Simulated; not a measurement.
A run. Input:

Input:
```yaml
crystal:
  lattice:
    - [2.7400001704, 0.0, 0.0]
    - [-1.3700000852, 2.372909754, 0.0]
    - [0.0, 0.0, 4.32646]
  atoms:
    - { symbol: Os, position: [0.3333333333, 0.6666666667, 0.75] }
    - { symbol: Os, position: [0.6666666667, 0.3333333333, 0.25] }
kpoints:
  mp_grid: { grid: [14, 14, 8] }
basis: { xc_grid: 2 }
hamiltonian:
  xc: lda
  pseudopotentials: { paw: { folder: ./paw }, kind: paw }
scf:
  occupations: { method: gaussian, width: 0.1 }
relax:
  f_tol: 0.02
  max_steps: 150
  cell: {}
output: { eigenvalues: true }
```

Output (shortened):

```
Pseudopotential: Os, paw, valence charge 16
Functional definition: SPW92
Crystal: 2 atoms, lattice volume = 28.130 Å³
Basis set: ecut = 420 eV, 561 PW (Γ), exchange–correlation on 40×40×60 points (8 copies of the dense FFT grid, shifted against one another)
Bands: 20, of which v1, the nominal top of the filled ones, is band 16 counted from 1 (15 counted from 0)
Symmetry: 24 space group operations
Space group: P63/mmc (ITA 194), of the structure as read, at distance tolerance 3.0e-5 Å
k-points: 120 of 1568
SCF iter   1: F=—  HF=-22239.388106 eV  |F-HF|=—  |Δ(HF+E_count)|=         —  Δρ=6.07e-2  dr2=8.78e-1  ethr=3.10e-3  ⟨swp⟩=4.7  Hψ=9504  notcnv=0
preconditioner: auto → none
SCF iter   2: F=—  HF=-22239.139758 eV  |F-HF|=—  |Δ(HF+E_count)|=   2.48e-1  Δρ=3.42e-2  dr2=2.66e-1  ethr=2.74e-3  ⟨swp⟩=2.0  Hψ=3783  notcnv=0  defer=26
SCF iter   3: F=—  HF=-22239.043399 eV  |F-HF|=—  |Δ(HF+E_count)|=   9.64e-2  Δρ=1.55e-3  dr2=2.00e-4  ethr=8.32e-4  ⟨swp⟩=2.0  Hψ=3732  notcnv=0  defer=26
SCF iter   4: F=—  HF=-22239.043348 eV  |F-HF|=—  |Δ(HF+E_count)|=   5.06e-5  Δρ=2.61e-4  dr2=1.36e-5  ethr=6.25e-7  ⟨swp⟩=2.0  Hψ=4327  notcnv=0  defer=26
SCF iter   5: F=—  HF=-22239.043349 eV  |F-HF|=—  |Δ(HF+E_count)|=   6.83e-7  Δρ=5.23e-5  dr2=3.57e-7  ethr=4.26e-8  ⟨swp⟩=2.8  Hψ=4327  notcnv=0  defer=26
SCF iter   6: F=-22239.043349 eV  HF=-22239.043349 eV  |F-HF|=1.39e-8  |Δ(HF+E_count)|=   5.46e-8  Δρ=1.13e-5  dr2=2.55e-8  ethr=3.13e-10  ⟨swp⟩=5.6  Hψ=9341  notcnv=0
SCF 1 converged in 6 iterations: F = -22239.043349 eV  dr2 = 2.55e-8
relax step   1: F+E_penalty+E_count = -22239.04334875 eV  Δ(F+E_penalty+E_count) = +0.000e0 eV  max|allowed force component| = 7.401e-17 eV/Å  Δτ_max = 0.0000 Å  P = -11.070 GPa  Ω = 28.130 Å³  (6 SCF iters, dr2 threshold 1.00e-7 eV, accepted)
Crystal: 2 atoms, lattice volume = 25.872 Å³
Basis set: ecut = 420 eV, 537 PW (Γ), exchange–correlation on 40×40×60 points (8 copies of the dense FFT grid, shifted against one another)
iter 1 solved again at ethr=3.56e-6 eV; its pass at ethr=3.10e-3 eV (dr2=1.14e-3 eV) is discarded
SCF iter   1: F=—  HF=-22238.937077 eV  |F-HF|=—  |Δ(HF+E_count)|=         —  Δρ=3.75e-3  dr2=1.08e-3  ethr=3.56e-6  ⟨swp⟩=1.8  Hψ=14470  notcnv=0
preconditioner: auto → none
SCF iter   2: F=—  HF=-22238.937127 eV  |F-HF|=—  |Δ(HF+E_count)|=   5.00e-5  Δρ=1.75e-3  dr2=2.21e-4  ethr=3.38e-6  ⟨swp⟩=1.0  Hψ=2400  notcnv=0
SCF iter   3: F=—  HF=-22238.937178 eV  |F-HF|=—  |Δ(HF+E_count)|=   5.06e-5  Δρ=1.27e-4  dr2=2.51e-6  ethr=6.92e-7  ⟨swp⟩=1.9  Hψ=3715  notcnv=0
SCF iter   4: F=—  HF=-22238.937183 eV  |F-HF|=—  |Δ(HF+E_count)|=   5.27e-6  Δρ=2.37e-5  dr2=3.36e-8  ethr=7.85e-9  ⟨swp⟩=2.0  Hψ=3982  notcnv=0
iter 5 did not close the SCF: its close was put off for the readings that it lacked (scf_convergence_deferred on its scf_iter line)
SCF iter   5: F=-22238.937183 eV  HF=-22238.937183 eV  |F-HF|=6.04e-10  |Δ(HF+E_count)|=   1.17e-8  Δρ=4.32e-6  dr2=1.70e-9  ethr=1.05e-10  ⟨swp⟩=2.2  Hψ=4253  notcnv=0
SCF iter   6: F=-22238.937183 eV  HF=-22238.937183 eV  |F-HF|=1.82e-11  |Δ(HF+E_count)|=  3.20e-10  Δρ=3.44e-7  dr2=2.71e-11  ethr=5.31e-12  ⟨swp⟩=1.6  Hψ=6343  notcnv=0
SCF 2 converged in 6 iterations: F = -22238.937183 eV  dr2 = 2.71e-11
relax step   2: F+E_penalty+E_count = -22238.93718302 eV  Δ(F+E_penalty+E_count) = +1.062e-1 eV  max|allowed force component| = 1.850e-17 eV/Å  Δτ_max = 0.0000 Å  P = +29.499 GPa  Ω = 25.872 Å³  energy of the carried Pulay correction = +1.326e-3 eV  (6 SCF …
Crystal: 2 atoms, lattice volume = 27.477 Å³
iter 1 solved again at ethr=1.97e-6 eV; its pass at ethr=3.10e-3 eV (dr2=6.32e-4 eV) is discarded
SCF iter   1: F=—  HF=-22239.069240 eV  |F-HF|=—  |Δ(HF+E_count)|=         —  Δρ=2.71e-3  dr2=6.15e-4  ethr=1.97e-6  ⟨swp⟩=2.4  Hψ=14473  notcnv=0
preconditioner: auto → none
SCF iter   2: F=—  HF=-22239.069262 eV  |F-HF|=—  |Δ(HF+E_count)|=   2.17e-5  Δρ=1.25e-3  dr2=1.25e-4  ethr=1.92e-6  ⟨swp⟩=1.0  Hψ=2400  notcnv=0
SCF iter   3: F=—  HF=-22239.069289 eV  |F-HF|=—  |Δ(HF+E_count)|=   2.70e-5  Δρ=1.30e-4  dr2=2.87e-6  ethr=3.92e-7  ⟨swp⟩=2.0  Hψ=3911  notcnv=0
SCF iter   4: F=—  HF=-22239.069296 eV  |F-HF|=—  |Δ(HF+E_count)|=   6.96e-6  Δρ=2.08e-5  dr2=3.33e-8  ethr=8.97e-9  ⟨swp⟩=2.0  Hψ=3942  notcnv=0
SCF iter   5: F=—  HF=-22239.069296 eV  |F-HF|=—  |Δ(HF+E_count)|=   9.78e-9  Δρ=2.58e-6  dr2=6.70e-10  ethr=1.04e-10  ⟨swp⟩=2.2  Hψ=3524  notcnv=0
SCF iter   6: F=—  HF=-22239.069296 eV  |F-HF|=—  |Δ(HF+E_count)|=  1.86e-10  Δρ=3.12e-7  dr2=2.39e-11  ethr=2.09e-12  ⟨swp⟩=2.5  Hψ=4003  notcnv=0
SCF iter   7: F=-22239.069296 eV  HF=-22239.069296 eV  |F-HF|=7.28e-12  |Δ(HF+E_count)|=  3.27e-11  Δρ=4.80e-8  dr2=3.76e-13  ethr=1.00e-12  ⟨swp⟩=5.2  Hψ=9716  notcnv=0
SCF 3 converged in 7 iterations: F = -22239.069296 eV  dr2 = 3.76e-13
relax step   3: F+E_penalty+E_count = -22239.06929601 eV  Δ(F+E_penalty+E_count) = -2.595e-2 eV  max|allowed force component| = 1.388e-16 eV/Å  Δτ_max = 0.0000 Å  P = -1.213 GPa  Ω = 27.477 Å³  energy of the carried Pulay correction = +3.726e-4 eV  (7 SCF iters, accepted)
Crystal: 2 atoms, lattice volume = 27.403 Å³
iter 1 solved again at ethr=5.58e-9 eV; its pass at ethr=3.10e-3 eV (dr2=1.79e-6 eV) is discarded
SCF iter   1: F=—  HF=-22239.069622 eV  |F-HF|=—  |Δ(HF+E_count)|=         —  Δρ=1.23e-4  dr2=1.38e-6  ethr=5.58e-9  ⟨swp⟩=3.3  Hψ=14329  notcnv=0
preconditioner: auto → none
SCF iter   2: F=—  HF=-22239.069622 eV  |F-HF|=—  |Δ(HF+E_count)|=   3.64e-8  Δρ=5.76e-5  dr2=2.70e-7  ethr=4.31e-9  ⟨swp⟩=1.0  Hψ=2400  notcnv=0
iter 3 did not close the SCF: its close was put off for the readings that it lacked (scf_convergence_deferred on its scf_iter line)
SCF iter   3: F=-22239.069622 eV  HF=-22239.069622 eV  |F-HF|=6.18e-11  |Δ(HF+E_count)|=   3.82e-8  Δρ=3.74e-6  dr2=1.42e-9  ethr=8.45e-10  ⟨swp⟩=1.8  Hψ=3577  notcnv=0
iter 4 did not close the SCF: its close was put off for the readings that it lacked (scf_convergence_deferred on its scf_iter line)
SCF iter   4: F=-22239.069622 eV  HF=-22239.069622 eV  |F-HF|=1.82e-11  |Δ(HF+E_count)|=  1.96e-10  Δρ=6.74e-7  dr2=2.74e-11  ethr=4.44e-12  ⟨swp⟩=2.8  Hψ=4356  notcnv=0
iter 5 did not close the SCF: its close was put off for the readings that it lacked (scf_convergence_deferred on its scf_iter line)
SCF iter   5: F=-22239.069622 eV  HF=-22239.069622 eV  |F-HF|=3.64e-12  |Δ(HF+E_count)|=  1.82e-11  Δρ=1.11e-7  dr2=2.11e-12  ethr=1.00e-12  ⟨swp⟩=1.0  Hψ=2400  notcnv=0
SCF iter   6: F=-22239.069622 eV  HF=-22239.069622 eV  |F-HF|=0.00e0  |Δ(HF+E_count)|=  3.64e-12  Δρ=1.07e-8  dr2=1.44e-14  ethr=1.00e-12  ⟨swp⟩=1.0  Hψ=5280  notcnv=0
SCF 4 converged in 6 iterations: F = -22239.069622 eV  dr2 = 1.44e-14
relax step   4: F+E_penalty+E_count = -22239.06962223 eV  Δ(F+E_penalty+E_count) = -3.262e-4 eV  max|allowed force component| = 1.434e-16 eV/Å  Δτ_max = 0.0000 Å  P = -0.011 GPa  Ω = 27.403 Å³  energy of the carried Pulay correction = +4.152e-4 eV  (6 SCF …
Crystal: 2 atoms, lattice volume = 27.403 Å³
iter 1 solved again at ethr=1.75e-8 eV; its pass at ethr=3.10e-3 eV (dr2=5.59e-6 eV) is discarded
SCF iter   1: F=—  HF=-22239.069193 eV  |F-HF|=—  |Δ(HF+E_count)|=         —  Δρ=5.46e-5  dr2=1.52e-7  ethr=1.75e-8  ⟨swp⟩=3.5  Hψ=16852  notcnv=0
preconditioner: auto → none
SCF iter   2: F=—  HF=-22239.069200 eV  |F-HF|=—  |Δ(HF+E_count)|=   6.67e-6  Δρ=2.53e-5  dr2=2.43e-8  ethr=4.75e-10  ⟨swp⟩=2.7  Hψ=4594  notcnv=0
SCF iter   3: F=—  HF=-22239.069200 eV  |F-HF|=—  |Δ(HF+E_count)|=   9.16e-9  Δρ=3.95e-6  dr2=5.64e-10  ethr=7.60e-11  ⟨swp⟩=2.0  Hψ=3937  notcnv=0
iter 4 did not close the SCF: its close was put off for the readings that it lacked (scf_convergence_deferred on its scf_iter line)
SCF iter   4: F=-22239.069200 eV  HF=-22239.069200 eV  |F-HF|=1.46e-11  |Δ(HF+E_count)|=  5.06e-10  Δρ=4.56e-7  dr2=1.01e-11  ethr=1.76e-12  ⟨swp⟩=2.6  Hψ=4420  notcnv=0
iter 5 did not close the SCF: its close was put off for the readings that it lacked (scf_convergence_deferred on its scf_iter line)
SCF iter   5: F=-22239.069200 eV  HF=-22239.069200 eV  |F-HF|=1.82e-11  |Δ(HF+E_count)|=  1.46e-11  Δρ=1.33e-8  dr2=2.86e-14  ethr=1.00e-12  ⟨swp⟩=1.0  Hψ=2400  notcnv=0
iter 6 did not close the SCF: its close was put off for the readings that it lacked (scf_convergence_deferred on its scf_iter line)
SCF iter   6: F=-22239.069200 eV  HF=-22239.069200 eV  |F-HF|=0.00e0  |Δ(HF+E_count)|=  1.09e-11  Δρ=2.47e-9  dr2=1.06e-15  ethr=1.00e-12  ⟨swp⟩=1.0  Hψ=2400  notcnv=0
iter 7 did not close the SCF: its close was put off for the readings that it lacked (scf_convergence_deferred on its scf_iter line)
SCF iter   7: F=-22239.069200 eV  HF=-22239.069200 eV  |F-HF|=0.00e0  |Δ(HF+E_count)|=  7.28e-12  Δρ=5.31e-10  dr2=2.98e-17  ethr=1.00e-12  ⟨swp⟩=1.0  Hψ=2400  notcnv=0
SCF iter   8: F=-22239.069200 eV  HF=-22239.069200 eV  |F-HF|=0.00e0  |Δ(HF+E_count)|=    0.00e0  Δρ=9.92e-11  dr2=2.40e-18  ethr=1.00e-12  ⟨swp⟩=1.7  Hψ=5545  notcnv=0
SCF 5 converged in 8 iterations: F = -22239.069200 eV  dr2 = 2.40e-18
relax step   5: F+E_penalty+E_count = -22239.06919965 eV  Δ(F+E_penalty+E_count) = +4.226e-4 eV  max|allowed force component| = 1.480e-16 eV/Å  Δτ_max = 0.0000 Å  P = -0.002 GPa  Ω = 27.403 Å³  stress off target by 6.60e-3 GPa  SCF on the basis re-selected at …
basis re-selected at this cell: Δ(F+E_penalty+E_count) = +4.226e-4 eV, ΔP = +0.009 GPa vs the last step
the relaxation is at rest under the 24 symmetry operations that the run kept from its start: a minimum is not shown …
SCF converged after 8 iterations
Stability not checked: this state was not tested for a lower state beside it, because too few of the mixer's solves of this state at the end of the SCF gave a …
Free energy (F): -22239.069200 eV
Harris-Foulkes:  -22239.069200 eV  (|F-HF|=0.00e0)
Internal energy: -22239.060776 eV  (E = F + TS)
E sigma→0 (E₀):  -22239.064988 eV
Entropy (-TS):   -0.008424 eV (-4.212 meV/atom)
Fermi energy:    26.325446 eV
--- Per-component energies (eV) ---
  E_band       = -122.862335
  E_kinetic    = 987.762967
  E_local      = -1796.790083  (includes V_loc(G=0)·N_el)
  E_nonlocal   = 405.886968
  E_hartree    = 642.909715
  E_xc         = -466.613445
  E_vxc        = -494.226281  (∫ρ·V_xc dr)
  E_paw        = -17564.440643  (= ΣΔE_a)
  E_vpaw       = -511.316192  (= ΣTr[D̂ρ^β])
  E_aug_tail   = 0.000857  (compensation charges beyond the density's cutoff)
  E_ewald      = -4448.502756
  E_core_change = 0.725646  (= ΣΔE_core)
  E_smearing   = -0.008424  (= −TS)
  E_closure    = 0.000000  (closes the sum)
  Σ components = -22239.069200   (vs F -22239.069200, Δ=0.00e0)
  [band-id]    e_kinetic+e_local+e_nonlocal+2·e_hartree+e_vxc+e_vpaw+e_augmentation_tail = -122.862335   (vs E_band -122.862335, Δ=1.08e-8)
--- Forces (eV/Å), atoms counted from 1 ---
  atom   1  Os     0.00000000     0.00000000     0.00000000
  atom   2  Os     0.00000000     0.00000000     0.00000000
  max |Σ_I F_I| component: 5.55e-17 eV/Å
--- Stress (GPa, compression-positive) ---
       -0.006561       0.000000       0.000000
        0.000000      -0.006561       0.000000
        0.000000       0.000000       0.006600
  P = ⅓ Tr σ = -0.0022 GPa (-0.022 kbar)
--- Band table (eV; the first three rows and the last of 120) ---
  k-point 0: bands = ["-60.4170", "-60.2886", "-20.3874", "-19.3750", "-19.3750", "-19.1821", "-19.1821", "-19.1239", "15.1649", "18.2976", "23.1283", "23.1283", "23.4139", "24.0059", "24.0059", "24.6634", "24.6634", "26.4155", "28.0390", "28.0390"]
  k-point 1: bands = ["-60.4122", "-60.2936", "-20.3422", "-19.3677", "-19.3677", "-19.1895", "-19.1895", "-19.1753", "15.3668", "18.3279", "23.0065", "23.0065", "23.2968", "23.8730", "23.8730", "24.9669", "24.9669", "25.7686", "28.0677", "28.0677"]
  k-point 2: bands = ["-60.3983", "-60.3076", "-20.2124", "-19.3470", "-19.3470", "-19.3198", "-19.2106", "-19.2106", "15.9414", "18.3628", "22.8383", "22.8383", "22.9996", "23.5547", "23.5547", "24.4187", "25.6541", "25.6541", "28.0456", "28.0456"]
  k-point 119: bands = ["-60.2823", "-60.2823", "-20.1383", "-20.1383", "-19.8180", "-19.8180", "-19.3475", "-19.3475", "20.1439", "20.1439", "21.3177", "21.3177", "22.7855", "22.7855", "24.9217", "24.9217", "28.0314", "28.0314", "34.3895", "34.3895"]
--- Relaxed structure (4 steps of the walk, 3 accepted, 1 SCFs on fresh bases) ---
  F+E_penalty+E_count = -22239.06919965 eV   max|allowed force component| = 1.480e-16 eV/Å   (the final SCF, on the basis selected at the relaxed cell)
  cell:  # Å, volume = 27.4030 Å³
    - [2.7172045337142836, 0.0, 0.0]
    - [-1.3586022668571418, 2.3531681534748197, 0.0]
    - [0.0, 0.0, 4.28571787867805]
  atoms:
    - { symbol: Os, position: [0.3333333333333333, 0.6666666666666666, 0.7500000000000001] }
    - { symbol: Os, position: [0.6666666666666666, 0.3333333333333333, 0.25] }
```

Cost: around 16 core-seconds (rough) on shared cores.

Space group P6_3/mmc (hcp (Mg type)). Symmetry was held in the LDA relaxation. No spin polarisation was allowed. Spin–orbit coupling is left out wherever it is not named.

Potentials: the earlier of the program's two PAW sets. The files were generated under PBE; for other functionals the program regenerates the frozen cores, and for LDA and PBEsol the local potential too.

The program is a plane-wave DFT code.
